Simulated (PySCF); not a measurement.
A molecule has these computed properties:

```
Quantity                                                                                        Result
-------------------------------------------------------------------------------------------  ---------
orbital gap (PBE/def2-TZVPD, PySCF; gas phase, geometry PBE0-D3(BJ)/def2-SVP)                  2.50 eV
highest occupied level (PBE0/def2-TZVPD, PySCF; gas phase, geometry PBE0-D3(BJ)/def2-SVP)    -15.36 eV
orbital gap (PBE0/def2-TZVPD, PySCF; gas phase, geometry PBE0-D3(BJ)/def2-SVP)                 4.84 eV
orbital gap (M06-2X/def2-TZVPD, PySCF; gas phase, geometry PBE0-D3(BJ)/def2-SVP)               7.18 eV
highest occupied level (M06-2X/def2-TZVPD, PySCF; gas phase, geometry PBE0-D3(BJ)/def2-SVP)  -17.01 eV
highest occupied level (PBE/def2-TZVPD, PySCF; gas phase, geometry PBE0-D3(BJ)/def2-SVP)     -13.76 eV
```

Question: Identify it.
A) HO3W+ (SMILES [O]=[W+](=[O])[OH])
B) HBeFO (SMILES [OH][Be][F])
C) O3W (SMILES [O]=[W](=[O])=[O])
D) H6O2W (SMILES [OH][WH4][OH])

Answer: A, HO3W+ (SMILES [O]=[W+](=[O])[OH]). The others differ: H6O2W (SMILES [OH][WH4][OH]) has highest occupied level -6.29 eV (PBE/def2-TZVPD, PySCF) and highest occupied level -7.58 eV (PBE0/def2-TZVPD, PySCF); HBeFO (SMILES [OH][Be][F]) has orbital gap 6.51 eV (PBE/def2-TZVPD, PySCF; gas phase, geometry TPSSh-D3(BJ)/def2-TZVP) and highest occupied level -7.85 eV (PBE/def2-TZVPD, PySCF; gas phase, geometry TPSSh-D3(BJ)/def2-TZVP); O3W (SMILES [O]=[W](=[O])=[O]) in a planar structure, which is not an energy minimum, has orbital gap 0.97 eV (PBE/def2-TZVPD, PySCF; gas phase, geometry PBE-D3(BJ)/def2-TZVP) and highest occupied level -7.78 eV (PBE/def2-TZVPD, PySCF; gas phase, geometry PBE-D3(BJ)/def2-TZVP).
